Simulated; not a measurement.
Mo$_{2}$ZrC$_{2}$O$_{2}$:
```xyz
7
Lattice="3.0079 0.0000 0.0000 -1.5039 2.6049 0.0000 0.0000 0.0000 42.0000" Properties=species:S:1:pos:R:3 pbc="T T F"
O      1.5039     0.8683    17.1219
Mo     0.0000     1.7366    18.2884
C      1.5039     0.8683    19.5470
Zr     0.0000     0.0000    21.0000
C      0.0000     1.7366    22.4530
Mo     1.5039     0.8683    23.7116
O      0.0000     1.7366    24.8781
```
The layer is periodic in x and y and isolated along z.

Relaxed with r²SCAN+D4. Special points in fractions of this cell's reciprocal vectors: Γ (0.000, 0.000, 0.000); M (0.500, 0.000, 0.000); K (0.333, 0.333, 0.000).

Question: List the band energies nearest the Fermi level at these points for DFT-r²SCAN+D4 with spin–orbit coupling with PAW potentials.

Answer: In eV from the Fermi level; about four levels below and three above (degenerate sets whole), none deeper than 8.9 eV; points with the same levels are listed once.

| k | below | above |
|---|---|---|
| Γ | -0.52 -0.52 -0.03 -0.03 | 0.06 0.06 0.74 0.74 |
| M | -2.00 -2.00 -1.01 -1.01 | 0.78 0.78 1.54 1.54 |
| K | -1.34 -1.34 -1.15 -1.15 | 0.57 0.57 0.57 0.57 |

Space group P-3m1 (ordered double-metal MXene-type). The layer was typed in or built on a layer type; whether it exists free-standing was not checked. Symmetry was held in the r²SCAN+D4 relaxation; its stability against distortions is not shown here. The run is not spin-polarised. No Hubbard U is applied. On the 18×18×1 k-mesh of this run the bands leave a small gap of 0.09 eV. The Fermi level lies inside it, and its exact place there depends on the smearing.

Potentials: the later of the program's two PAW sets.
